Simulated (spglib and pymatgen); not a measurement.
Film: V3Si, Pm-3n (No. 223), a = b = c = 4.6837 Å, α = β = γ = 90.00°.

Substrate: Ge, Fd-3m, origin choice 1 (No. 227), a = b = c = 5.6749 Å, α = β = γ = 90.00°; face (001).

### Question
How well do low-index faces of V3Si match Ge (001)? Give a small common cell within about 3 % in length and 1 % in angle.

### Answer
This is not unique; one that fits is lattice matching after Zur and McGill, cells up to 250 Å², about 3 % in length and 1 % in angle, strain as put on the film; geometry alone, chemistry at the interface ignored.

```csv
film face,film meshes,substrate meshes,area (Å²),side 1 (Å),side 2 (Å),angle (°),strain 1 (%),strain 2 (%)
(001),9,13,209.3,14.47,14.47,90.0,+3.0,+3.0
(110),none,–,–,–,–,–,–,–
(111),5,12,193.2,11.35,17.95,71.6,-1.1,+2.4
(211),3,10,161.0,8.03,20.06,90.0,-1.1,+1.0
```

Ge: The structure is the DFT-relaxed one (GGA, GGA+U or r2SCAN) of Materials Project entry mp-32.

Coordinates from mp-2567 of the Materials Project (computed, not measured). By spglib and pymatgen, symprec 0.01 Å.
